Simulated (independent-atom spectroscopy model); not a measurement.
# X-ray reflectivity of BaTiO₃ / Al₂O₃

Simulated: specular X-ray reflectivity by Parratt recursion with Névot-Croce roughness and Henke factors; no beam divergence or background; θ is the grazing angle of incidence, not 2θ. Photon energy 10000 eV; layers from the top.

```csv
layer,density (g/cm³),thickness (nm),roughness of its top (nm)
BaTiO₃,5.96,47.7,0.1
Al₂O₃,3.95,substrate,0.69
```

| θ (°) | log₁₀ R |
| --- | --- |
| 0.07 | -0.02 |
| 0.09 | -0.02 |
| 0.11 | -0.03 |
| 0.13 | -0.04 |
| 0.15 | -0.04 |
| 0.17 | -0.05 |
| 0.19 | -0.07 |
| 0.21 | -0.08 |
| 0.23 | -0.11 |
| 0.25 | -0.16 |
| 0.27 | -0.38 |
| 0.29 | -0.67 |
| 0.31 | -1.04 |
| 0.33 | -1.09 |
| 0.35 | -1.45 |
| 0.37 | -1.39 |
| 0.39 | -1.63 |
| 0.41 | -1.80 |
| 0.43 | -1.71 |
| 0.45 | -1.99 |
| 0.47 | -2.09 |
| 0.49 | -1.99 |
| 0.51 | -2.23 |
| 0.53 | -2.37 |
| 0.55 | -2.23 |
| 0.57 | -2.39 |
| 0.59 | -2.62 |
| 0.61 | -2.48 |
| 0.63 | -2.52 |
| 0.65 | -2.79 |
| 0.67 | -2.74 |
| 0.69 | -2.67 |
| 0.71 | -2.87 |
| 0.73 | -3.00 |
| 0.75 | -2.86 |
| 0.77 | -2.93 |
| 0.79 | -3.16 |
| 0.81 | -3.09 |
| 0.83 | -3.03 |
| 0.85 | -3.21 |

The reflectivity stays below one half from 0.27° on. Away from its ends the grid shows 8 minima deeper than 0.02 in log₁₀ R, and log₁₀ R is -3.2 at 0.85°. Above the critical angle this step would barely resolve the fastest fringes.
